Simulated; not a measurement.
### Question
Monolayer GaInMgO₄ (InGaZnO4 single slab-type, P3m1 in the vacuum cell, 7 atoms) is relaxed with r²SCAN+D4 in a plane-wave PAW code. What in-plane lattice and thickness result?

### Answer
a = 3.274 Å; 6.75 Å between the outermost nuclei.

Electronic character: metallic. Work function: 6.51 from the upper, 4.01 eV from the lower vacuum level. Step of the vacuum level across the layer: 2.50 eV. Bader charges: O -1.60 to -1.30, Ga +1.84, Mg +1.74, In +1.96 e.

The layer was typed in or built on a layer type; whether it exists free-standing was not checked. Symmetry was held in the r²SCAN+D4 relaxation; its stability against distortions is not shown here.

Potentials: the later of the program's two PAW sets.
